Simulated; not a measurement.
**Question.** K₂Te (anti-fluorite, Fm-3m) is relaxed with PBEsol (plane waves, PAW). What lattice parameters of the conventional cell result?

**Answer.** a = 8.092 Å.

**Question.** Is it a metal or does it have a gap at this level?

**Answer.** A gap of 2.16 eV, indirect.

The workflow started from a Materials Project entry (that database holds measured and hypothetical structures alike); the Crystallography Open Database files this formula in space group No. 225, but the cells were not matched. Its standing as an ambient phase is unchecked. The cell was relaxed with PBEsol under the symmetry of its start; whether a distortion lowers the energy is not shown. Scalar-relativistic: spin–orbit coupling is off unless named, which matters more the heavier the elements.

Potentials: the later of the program's two PAW sets.
